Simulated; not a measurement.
Br (molecular I2 type) was relaxed and computed twice (plane waves, PAW), once with PBE+D3(BJ) and once with r²SCAN+D4.

```json
[
 {"": "cell", "run 1": "a = 6.907 Å, b = 4.203 Å, c = 8.703 Å, α = β = γ = 90.00°", "run 2": "a = 6.986 Å, b = 4.148 Å, c = 8.574 Å, α = 90.00°, β = 90.00°, γ = 90.00°"},
 {"": "gap (eV)", "run 1": "1.65", "run 2": "1.31"}
]
```

Which run used which functional?

Run 1 is r²SCAN+D4, run 2 is PBE+D3(BJ).

Gas or liquid at ambient conditions: Br, molecular I2 type. All cells were relaxed under the symmetry of their starts (and spin orders); stability against distortions was not tested throughout. Scalar-relativistic: spin–orbit coupling is off unless named, which matters more the heavier the elements.

Potentials: the earlier of the program's two PAW sets. The files were generated under PBE; for other functionals the program regenerates the frozen cores, and for LDA and PBEsol the local potential too.

The program is a plane-wave DFT code.
